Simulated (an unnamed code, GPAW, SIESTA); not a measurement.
**One calculation of NaAlO3, 3 ways**

```
Al Na O
1.0
     3.75438    0.00000    0.00000
     0.00000    3.75438    0.00000
     0.00000    0.00000    3.75438
Al Na O
1 1 3
Direct
  0.50000 0.50000 0.50000
  0.00000 0.00000 0.00000
  0.00000 0.50000 0.50000
  0.50000 0.00000 0.50000
  0.50000 0.50000 0.00000
```

The cell comes from a database or a generator and needn't be the stable form of this composition.

Alike in all runs: task equation of state; functional PBEsol; k mesh 7 × 7 × 7; occupations fermi-dirac, width 0.05 eV; no spin polarisation; no spin-orbit coupling.

```tsv
program and potentials	plane-wave cutoff (eV)	notes	equilibrium volume (Å³/atom)	bulk modulus (GPa)
unnamed code, unnamed-code PAW	420	potentials made for PBE, which the unnamed code adapts in part	10.16	138.1
SIESTA, files PseudoDojo sr-pbesol-0.4.1-standard, DZP (energy shift 0.003 Ry; two zetas on semicore shells)	-	atomic basis	10.20	140.1
GPAW, PAW data sets generated for this functional	800	-	10.27	139.5
```

The equilibrium volume spans 10.16 (unnamed code, unnamed-code PAW) to 10.27 Å³/atom (GPAW, PAW data sets generated for this functional). The bulk modulus spans 138.1 (unnamed code, unnamed-code PAW) to 140.1 GPa (SIESTA, files PseudoDojo sr-pbesol-0.4.1-standard, DZP (energy shift 0.003 Ry; two zetas on semicore shells)). Rows in atomic bases carry the error of their basis and grid, which can be large.

Differences between rows come from potentials, basis sets and numerical settings, since the functional is the same but for its coding. Runs on potential files found faulty are left out.

Wall times with 5 atoms in the input: PBEsol equation of state in the unnamed code, 17 s on one thread of Intel Xeon at 2.3 GHz. The hosts were shared with other jobs. The unnamed code was a development build.
